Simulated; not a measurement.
CsCrH8N2O8: Field gradients at the nuclei

The cell is a measured structure from the Crystallography Open Database (COD), its atoms then relaxed with PBE in this cell.

Space group I-42m (No. 121); a = 7.0386, c = 8.1748 Å.

| site | Wyckoff | site symmetry | x | y | z |
| --- | --- | --- | --- | --- | --- |
| Cs | 2a | -42m | 0.0000 | 0.0000 | 0.0000 |
| Cr | 2b | -42m | 0.0000 | 0.0000 | 0.5000 |
| H | 16j | 1 | 0.9763 | 0.6214 | 0.3193 |
| N | 4d | -4.. | 0.0000 | 0.5000 | 0.2500 |
| O13 | 8i | ..m | 0.3648 | 0.3648 | 0.8363 |
| O17 | 8i | ..m | 0.3057 | 0.3057 | 0.9977 |

One atom of each set is listed; the run and its k-mesh use a cell of 20 atoms with edges of 6.44, 6.44, 6.44 Å.

Level of theory: DFT, PBE, plane waves and PAW, scalar-relativistic, collinear spin, 420 eV cutoff, Γ-centred 6×6×6 k-points, Fermi–Dirac smearing 0.05 eV. Start moments as typed (μB): 3 on each Cr, none on the rest.

V_zz is the principal component of the electric field gradient with the largest magnitude, η = (V_xx − V_yy)/V_zz and C_Q = eQV_zz/h.

133Cs: I = 7/2, Q = -3.430 mb; Cr-53: I = 3/2, Q = -150.0 mb; ²H: I = 1, Q = 2.858 mb; 14N: I = 1, Q = 20.44 mb; ¹⁷O: I = 5/2, Q = -25.58 mb. Q values from Pyykkö, Mol. Phys. 116, 1328 (2018).

```tsv
site	atoms	first shell	V_xx, V_yy, V_zz (10²¹ V/m²)	η	C_Q (MHz)
Cs	1	8 O at 3.04–3.06 Å	-2.15, -2.15, 4.31	0.00	-0.357
Cr	1	8 O at 1.90–1.93 Å	-1.05, -1.05, 2.10	0.00	-7.63
H	8	1 N at 1.04 Å; also 2 O at 1.89–2.29 Å	-1.33, -1.44, 2.77	0.04	0.191
N	2	4 H at 1.04 Å	0.089, 0.089, -0.18	0.00	-0.088
O13	4	1 O at 1.44 Å, 1 Cr at 1.90 Å; also 2 H at 1.89 Å, 1 Cs at 3.06 Å	-2.73, -21.4, 24.1	0.77	-14.9
O17	4	1 O at 1.44 Å, 1 Cr at 1.93 Å, angle 67°; also 1 Cs at 3.04 Å	-4.32, -22.8, 27.1	0.68	-16.7
```

An axis of threefold or higher order runs through Cs, Cr and N, so V_zz lies along it and η is zero. The structure holds O–O bonds (1.44 Å). At H V_zz points along its bond to N (within 3°). At O17 V_zz points along the shorter of its two bonds, to O (within 5°).

Without spin–orbit coupling (the program notes it for Cs) the gradients can shift by some per cent, and by up to a factor of two, as the program warns. The lattice is static: at room temperature ammonium may turn and average the couplings of its hydrogen. The entry's hydrogen positions were far off; the other atoms hardly move on relaxation. All moments are parallel here, as the start or the cell imposes; many such compounds order antiparallel, where fields and spin densities carried over to other atoms largely cancel. The magnetic order is the one that the run reached from its start moments, not necessarily the measured one.

The relaxation (7 steps) took 8.1 min of wall time (16 min of CPU time) and 1 GiB at its peak, on 2 threads of Arm Neoverse N1 (aarch64; 36 cores open to the job, memory cap 5.0 GiB, no GPU), a shared host with a load of 0.9 a core.
